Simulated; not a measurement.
Consider the following.

TaSe2:
```cif
data_Se6Ta3
_chemical_formula_sum 'Se6 Ta3'
_space_group_name_H-M_alt 'R-3m :H'
_space_group_IT_number 166
_space_group_name_Hall '-R 3 2"'
_cell_length_a 3.49454
_cell_length_b 3.49454
_cell_length_c 21.04278
_cell_angle_alpha 90.000
_cell_angle_beta 90.000
_cell_angle_gamma 120.000
loop_
_atom_site_label
_atom_site_type_symbol
_atom_site_symmetry_multiplicity
_atom_site_Wyckoff_symbol
_atom_site_fract_x
_atom_site_fract_y
_atom_site_fract_z
_atom_site_occupancy
Se1 Se 6 c 0.00000 0.00000 0.25458 1
Ta1 Ta 3 a 0.00000 0.00000 0.00000 1
```
(The calculation used a cell of 3 atoms; values per cell refer to that cell.)

This is the PBE-relaxed structure.

Question: All from plane-wave PAW PBE, unless another level is named. Estimate the electronic character.

Answer: metallic (no gap).

Question: Give the density of states at the Fermi level.

Answer: 0.64 states/eV per atom (mean over ±0.08 eV).

Question: Next, the formation energy from the elements (no fitted shifts)?

Answer: -0.80 eV/atom.

The workflow started from an entry of the Crystallography Open Database (COD), which files this formula under 5 space groups. Its standing as an ambient phase is unchecked. Symmetry was held in the PBE relaxation; its stability against distortions is not shown here. No spin polarisation was allowed. A crystal of weakly bound layers computed without a dispersion correction: the cell and the soft elastic constants depend strongly on that. With an odd number of electrons in the cell and no spin polarisation, the count alone makes it a metal. The references are the lowest solids computed at this level, not always the standard phases. Spin–orbit coupling is left out wherever it is not named.

Potentials: the later of the program's two PAW sets.
